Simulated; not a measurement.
CCl4 on a (100) slab of Al (Fm-3m (No. 225)), 4 planes, outer planes Al (top) and Al (bottom), 1 a cell of 31.7 Å², relaxed and still whole (its atoms last):

```xyz
21
Lattice="5.6324 0.0000 0.0000 0.0000 5.6324 0.0000 0.0000 0.0000 26.8635" Properties=species:S:1:pos:R:3 pbc="T T T"
Al    1.4081    1.4081    8.0000
Al    1.4081    4.2243    8.0000
Al    4.2243    1.4081    8.0000
Al    4.2243    4.2243    8.0000
Al    2.8162    2.8162    9.9914
Al    2.8162    0.0000    9.9914
Al    0.0000    2.8162    9.9914
Al    0.0000    0.0000    9.9914
Al    4.2260    4.2358   11.9201
Al    4.2279    1.4114   11.9239
Al    1.4102    4.2335   11.9162
Al    1.4082    1.4100   11.9181
Al    0.0099    0.0011   13.9910
Al    0.0028    2.8186   13.9651
Al    2.8229    0.0091   13.9812
Al    2.8052    2.8339   13.9733
Cl   -1.3259    4.3144   18.1668
C    -1.6566    2.5837   18.3438
Cl   -0.7792    1.6997   17.0181
Cl   -1.0873    2.0042   19.9233
Cl   -3.3905    2.2710   18.1602
```

The calculation used an electronic-structure code, DFT PBE+D3(BJ), scalar-relativistic, plane waves, PAW. Plane waves to 420 eV, a k mesh through Γ of 4×4×1 on the computed 21-atom cell and Gaussian smearing (0.10 eV); no spin polarisation. The cell repeats along c with a dipole correction in the vacuum.

It binds with 0.42 eV a molecule against the clean slab and the free molecule (no zero-point or thermal terms); its shortest contact is Cl–Al 3.34 Å. Take first-order desorption with no barrier to adsorption, no reaction on the face and an assumed prefactor of 10^13 s⁻¹.

**Question.** How long does a molecule stay at 300 K?

**Answer.** τ = ν⁻¹·exp(E/k_BT) with k_BT = 0.0259 eV: E/k_BT = 16.2, so τ ≈ 1×10^-6 s. At about one hit a site a second (10⁻⁶ mbar) the coverage is near τ × 1 s⁻¹, so a layer needs roughly 9×10^-1 mbar.

**Question.** Where does its peak lie in a desorption experiment heated at 5 K/s?

**Answer.** The peak obeys E/(k_B·T_p²) = (ν/β)·exp(−E/k_BT_p). Solving gives T_p ≈ 162 K (E/k_BT_p = 30.0). An error of 0.1 eV in E moves it by about 39 K, and larger molecules have larger prefactors, which lowers it.

**Question.** Is this physisorption or chemisorption?

**Answer.** The tightest contact, Cl–Al 3.34 Å, is 1.50 times the sum of covalent radii, and deformation and lateral interaction add up to -0.13 eV; under 0.01 e cross the plane between them. This is physisorption.

Spin polarisation was left out, and a magnetic state may lie lower.

Wall-clock times, where recorded: PBE+D3(BJ) cell relaxation, 2.6 s on 2 threads; PBE+D3(BJ) single point (3 runs, 5 to 21 atoms), 6.7 to 22 s each on 2 threads; PBE+D3(BJ) relaxation (5 runs, 5 to 21 atoms), 9.5 s to 7.7 min each on 2 to 4 threads. They ran on Arm Neoverse V2 or Intel Xeon 6975P-C (Granite Rapids). Launch command of the longest: `dft run input.yaml --threads 2 --pin off --max-ram 6144MiB --backend cpu --events-out ev --progress --plain --runs-dir out`. This isn't a like-for-like benchmark. The hosts were shared with other jobs. The program was a development build.
